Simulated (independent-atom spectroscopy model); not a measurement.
**DyB₁₂: neutron scattering length density**

Material: DyB₁₂, density 4.625 g/cm³ (from a DFT-relaxed cell). Computed from tabulated neutron scattering lengths and cross sections; absorption goes as the wavelength, and magnetic scattering is left out. The compound holds a resonant absorber, so the scattering length and the 1/v rule are uncertain.

Wavelength 1.798 Å.

| Item | Value |
| --- | --- |
| Scattering length density | 7.67 × 10⁻⁶ Å⁻² |
| Absorption coefficient | 97.2 cm⁻¹ |
| Incoherent coefficient | 0.713 cm⁻¹ |
| N × coherent cross section (no crystal structure) | 0.747 cm⁻¹ |
| 1/e length, absorption and incoherent | 0.102 mm |
| X-ray scattering length density at Cu Kα (rₑNΣf₁, Henke) | 31.2 × 10⁻⁶ Å⁻² |
